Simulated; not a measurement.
The start is a generated cell, Zr placed in the AFLOW prototype A_tI8_139_h (as in C). A full variable-cell relaxation at zero pressure is run with PBEsol (plane waves to 420 eV, PAW, scalar-relativistic). The first steps use a coarse 10×10×10 k-mesh.

Starting cell:
```
Zr
1.0
   -3.43383     3.43383     1.97137
    3.43383    -3.43383     1.97137
    3.43383     3.43383    -1.97137
Zr
4
Direct
  0.17916   0.17916   0.35832
  0.82084   0.17916   0.00000
  0.17916   0.82084   0.00000
  0.82084   0.82084   0.64168
```

Question: By how much does the energy per atom fall from start to end?

Answer: About 1.9 eV/atom.

Question: How does the volume change?

Answer: +1.0 %, from 23.24 to 23.48 Å³/atom.

Question: What band gap does the relaxed structure have at this level?

Answer: No gap (metallic).

Question: Write out the relaxed structure.

Answer: 
Space group Pm-3m (No. 221); a = b = c = 2.863 Å, α = β = γ = 90.00°

```tsv
atom	site	symmetry	x	y	z
Zr	1a	m-3m	0.0000	0.0000	0.0000
```

Final values are on a 16×16×16 k-mesh of the relaxed cell. The start holds a very short contact (Zr–Zr 2.40 Å). No spin polarisation in the result.

The run could not lose the symmetry of its start, so the end can be a saddle point.

The relaxed structure here is a generated cell of Zr: the first start was made by placing the elements on the sites of a structure type, and the end was not matched to a known phase here, so it may be hypothetical. Known forms of Zr include space group No. 194.
